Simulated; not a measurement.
CaC2-type AcC2

The computed numbers are results of PBE, scalar-relativistic (no spin polarisation) in a plane-wave PAW code at 600 eV, Γ-centred 12×12×12 mesh, 0.05 eV Gaussian smearing; PAW files: the program's generated set soft_2.

```
Ac C
1.0
    -2.04763    2.04763    3.39792
     2.04763   -2.04763    3.39792
     2.04763    2.04763   -3.39792
Ac C
1 2
Direct
  0.00000 0.00000 0.00000
  0.40464 0.40464 0.00000
  0.59536 0.59536 0.00000
```

The structure was built from a prototype; whether the compound forms in it isn't claimed.

The cell is relaxed to zero pressure at this level.

The cell has space group I4/mmm (read at 0.01 Å). In it the stress is -0.01, -0.01, -0.01, 0.00, 0.00, 0.00 GPa and the largest force component 0.006 eV/Å. Each change below starts from this cell, without further relaxation. Stress is in GPa, positive in compression, in the order xx, yy, zz, yz, xz, xy; energies are counted from the cell above and are free energies with the smearing's entropy, which match forces and stress in a metal.

Problem. One atom was moved along a Cartesian axis, and these forces appeared. Which atom, and about how far?
```tsv
atom	Fx (eV/Å)	Fy	Fz
Ac1	0.201	0.000	-0.002
C2	0.114	0.000	0.144
C3	-0.315	0.000	-0.142
```

Solution. Atom 3 (C) is moved by 0.08 Å along x; the energy changes by 12.4 meV per cell.

Problem. What happens when atom 3 (C) is moved by 0.20 Å along x?

Solution. The energy changes by 82.1 meV per cell, and the force on it along the shift is -0.870 eV/Å (−F/u = 4.35 eV/Å²). Stress: 0.35, 0.82, -3.07, 0.00, 0.14, 0.00.
```tsv
atom	Fx (eV/Å)	Fy	Fz
Ac1	0.503	0.000	-0.013
C2	0.367	0.000	0.816
C3	-0.870	0.000	-0.803
```

Problem. A single strain component, atoms carried along, gave the stress 0.01, 0.01, 0.00, 0.00, 0.00, -0.50. Which component, and about how large?

Solution. An engineering strain of 1 % in xy; the energy changes by 0.9 meV per cell.

Problem. What stress follows from an engineering strain of 2 % in yz, atoms carried along?

Solution. 0.00, -0.01, -0.02, -0.30, 0.00, 0.00 GPa; the energy changes by 1.1 meV per cell.
| atom | Fx (eV/Å) | Fy | Fz |
| --- | --- | --- | --- |
| Ac1 | 0.000 | 0.000 | 0.000 |
| C2 | 0.000 | -0.021 | 0.012 |
| C3 | 0.000 | 0.021 | -0.012 |
The change of the stress over the strain gives a clamped-atom stiffness of about 15.2 GPa for this component.
In a harmonic crystal the energy would rise by V(½Cε² − σ₀ε), with σ₀ the stress of the unstrained cell, = 1.1 meV, which matches.

Problem. All atoms and the cell are disturbed at random:
```
CELL_PARAMETERS angstrom
-2.09637 2.04930 3.40966
2.02541 -2.01843 3.34830
2.11021 2.03227 -3.39106
ATOMIC_POSITIONS crystal
Ac 0.98817 0.99165 0.97227
C 0.41975 0.41769 0.03334
C 0.59207 0.59065 0.99439
```
Give the energy change, the stress and the forces.

Solution. 62.3 meV per cell; stress -0.14, 0.23, -0.10, -0.15, 0.28, 0.26 GPa.
| atom | Fx (eV/Å) | Fy | Fz |
| --- | --- | --- | --- |
| Ac1 | 0.376 | 0.451 | -0.289 |
| C2 | -0.395 | -0.462 | 0.655 |
| C3 | 0.019 | 0.011 | -0.366 |

For elements this heavy, spin–orbit coupling would shift levels and gaps; it isn't included here. The cell is a metal with an odd number of electrons, and spin polarisation wasn't tried.

Run times: 6 timed runs behind this (PBE single point; inputs of 3 atoms) needed 9.6 to 48 s of wall time each (median 27 s), on 2 threads of Intel Xeon 6975P-C (Granite Rapids). Launch command: `dft run input.yaml --threads 2 --pin off --max-ram 3072MiB --backend cpu --events-out ev --progress --plain --runs-dir out`. The hosts were shared with other jobs. The program was a development build.
